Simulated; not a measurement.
The relaxed structure here is a generated cell of Nb: the first start was made by placing the elements on the sites of a structure type, and the end was not matched to a known phase here, so it may be hypothetical. Known forms of Nb include space group No. 229.

One stationary structure of Nb. Computed with PBE (plane waves to 420 eV, PAW, scalar-relativistic).

```
CELL_PARAMETERS angstrom
      5.42540     0.00000     0.00000
      0.00000     4.84165     0.00000
      0.00000     0.00000     2.79851
ATOMIC_POSITIONS crystal
  Nb 0.63187 0.75000 0.64575
  Nb 0.86813 0.25000 0.14575
  Nb 0.13187 0.75000 0.85425
  Nb 0.36813 0.25000 0.35425
```

Q: Determine the symmetry and give the standard cell with its independent sites.

A: Space group Pnma (No. 62); a = 5.425 Å, b = 4.842 Å, c = 2.799 Å, α = β = γ = 90.00°

```csv
atom,site,symmetry,x,y,z
Nb,4c,.m.,0.3681,0.2500,0.3543
```

Q: Give the shortest distances between elements (the closest pairs, up to four, under 3.6 Å).

A: Nb–Nb 2.77 Å.

Volume per atom: 18.38 Å³
Band gap: no gap (metallic)
Density of states at the Fermi level: about 1.1 states/eV/atom (0.05 eV Fermi–Dirac broadening, 9×10×17 k-mesh)

No spin polarisation in the result.

The run could not lose the symmetry of its start, so the end can be a saddle point.

It was reached from a disturbed copy of a I4₁/amd (No. 141) cell (AFLOW prototype A_tI4_141_a (A5, as in Sn)), against which it lies -0.49 eV/atom.
